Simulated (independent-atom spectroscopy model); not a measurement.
Calculated for a thin film: kinematic factor at the mean atomic weight, Rutherford cross section in the laboratory frame with L'Ecuyer screening, area = atoms × cross section. Energy loss, isotope splitting and nuclear resonances are left out, resolution is ideal, and atoms about as light as the ion give no peak. Conditions: 2 MeV ⁴He ions, scattering angle 170°.

Q: Which composition gives this spectrum?

```csv
energy (keV),relative intensity
1765,100.0
1810,87.5
1844,17.9
```

In this model the signal per atom, relative to the largest, is 0.464 for the peak at 1765, 0.697 for the peak at 1810, 1.00 for the peak at 1844.

A. Tb₃PtI₅
B. Tb₇PtI₁₂
C. Tb₁₄Pt₂I₁₁
D. Tb₂PtI₄

A: B. Assignments: 1765 I, 1810 Tb, 1844 Pt. Intensity over signal per atom gives I 100.0/0.464 ≈ 220, Tb 87.5/0.697 ≈ 130, Pt 17.9/1.00 ≈ 18, in the ratio 12 : 7 : 1.
